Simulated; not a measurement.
Nd:
```yaml
crystal:
  lattice:
    - [3.24653, 0.00000, 0.00000]
    - [-1.62327, 2.81158, 0.00000]
    - [0.00000, 0.00000, 10.41936]
  atoms:
    - { symbol: Nd, position: [0.00000, 0.00000, 0.00000], spin: 3.6 }
    - { symbol: Nd, position: [0.00000, 0.00000, 0.50000], spin: 3.6 }
    - { symbol: Nd, position: [0.33333, 0.66667, 0.25000], spin: 3.6 }
    - { symbol: Nd, position: [0.66667, 0.33333, 0.75000], spin: 3.6 }
```

Relaxed with LDA. Special points in fractions of this cell's reciprocal vectors: Γ (0.000, 0.000, 0.000); M (0.500, 0.000, 0.000); K (0.333, 0.333, 0.000); A (0.000, 0.000, 0.500); L (0.500, 0.000, 0.500); H (0.333, 0.333, 0.500).

### Question
List the band energies nearest the Fermi level at these points for LDA in a plane-wave PAW code.

### Answer
In eV from the Fermi level; about four levels below and three above (degenerate sets whole), none deeper than 8.9 eV; points with the same levels are listed once.

| k | below | above |
|---|---|---|
| Γ ↑ | -0.05 -0.05 -0.05 -0.01 -0.01 | 0.23 0.30 0.31 |
| M ↑ | -0.14 -0.09 -0.07 -0.06 | 0.05 0.15 0.17 |
| K ↑ | -0.23 -0.23 -0.23 -0.10 | 0.01 0.01 0.01 0.01 |
| A ↑ | -0.19 -0.19 -0.19 -0.19 | 0.12 0.12 0.12 0.12 |
| L ↑ | -0.13 -0.13 -0.11 -0.11 | 0.08 0.08 0.09 0.09 |
| H ↑ | -0.09 -0.09 -0.05 -0.05 | 0.15 0.15 0.22 0.22 |
| Γ ↓ | -2.81 -1.80 -1.31 -1.25 | 0.86 1.00 1.20 1.21 |
| M ↓ | -2.22 -1.70 -1.13 -0.56 | 0.16 0.23 1.01 |
| K ↓ | -1.10 -1.10 -0.54 -0.26 -0.26 | 1.22 1.33 1.33 |
| A ↓ | -2.08 -2.08 -1.59 -1.59 | 0.81 0.81 1.15 1.15 |
| L ↓ | -1.37 -1.37 -1.03 -1.03 | 0.94 0.94 1.56 1.56 |
| H ↓ | -1.42 -1.42 | 0.12 0.12 0.55 0.55 |

Space group P6_3/mmc (dhcp (α-La type)). Symmetry was held in the LDA relaxation. Spin order of the final state: ferromagnetic, the only order run, not a proven ground state. The volume lies over 15 % below that of the usual cell of this phase: another minimum, or an error of the functional. The 4f shell is in the valence, and the state reached may lie above the lowest one. No Hubbard U is applied, so LDA leaves partly filled, itinerant 4f bands at the Fermi level (the dense spin-up levels above); in real Nd the occupied 4f states are localised and lie well below it. Scalar-relativistic: spin–orbit coupling is off unless named, which matters more the heavier the elements.

Potentials: the later of the program's two PAW sets.
